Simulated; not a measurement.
The cell whose phonons are given is a generated cell of TiAu: the first start was made by placing the elements on the sites of a structure type, and the end was not matched to a known phase here, so it may be hypothetical.

Phonons of a relaxed structure of TiAu by density-functional perturbation theory (low response-accuracy setting, no LO–TO term) at Γ and zone-boundary points with q components 0 or ½ of the primitive reciprocal vectors. Method: PBEsol (plane waves to 420 eV, PAW, scalar-relativistic). Γ-centred k-mesh 14×14×14, Fermi–Dirac smearing 0.05 eV. The values are rounded to 5 cm⁻¹; in metals and narrow-gap cells they move by 10 % and more with mesh and smearing.

```yaml
crystal:
  lattice:
    - [-1.97196, 1.97196, 4.18245]
    - [1.97196, -1.97196, 4.18245]
    - [1.97196, 1.97196, -4.18245]
  atoms:
    - { symbol: Ti, position: [0.75000, 0.25000, 0.50000] }
    - { symbol: Ti, position: [0.00000, 0.00000, 0.00000] }
    - { symbol: Au, position: [0.50000, 0.50000, 0.00000] }
    - { symbol: Au, position: [0.25000, 0.75000, 0.50000] }
```

Space group I4₁/amd (No. 141).

```json
[
 {"q": "Γ", "wavenumbers (cm⁻¹; i marks imaginary)": "0 (×3), 90 (×2), 105, 145, 150 (×2), 180 (×2), 260"},
 {"q": "N (½, 0, 0)", "wavenumbers (cm⁻¹; i marks imaginary)": "45, 80 (×2), 95, 105, 110, 145, 165 (×2), 185, 215, 225"},
 {"q": "X (½, ½, 0)", "wavenumbers (cm⁻¹; i marks imaginary)": "50 (×2), 55 (×2), 65 (×2), 155 (×2), 175 (×2), 225 (×2)"},
 {"q": "M (½, ½, ½)", "wavenumbers (cm⁻¹; i marks imaginary)": "65 (×2), 75 (×2), 80 (×2), 145 (×2), 205 (×4)"}
]
```

Task: What do these wavenumbers say about the structure?

Result: No instability shows at these points (nothing beyond 15i cm⁻¹, the threshold used here). Other wavevectors were not sampled, so this does not prove stability.

The phonons were computed without spin polarisation, so they say nothing about magnetic order.
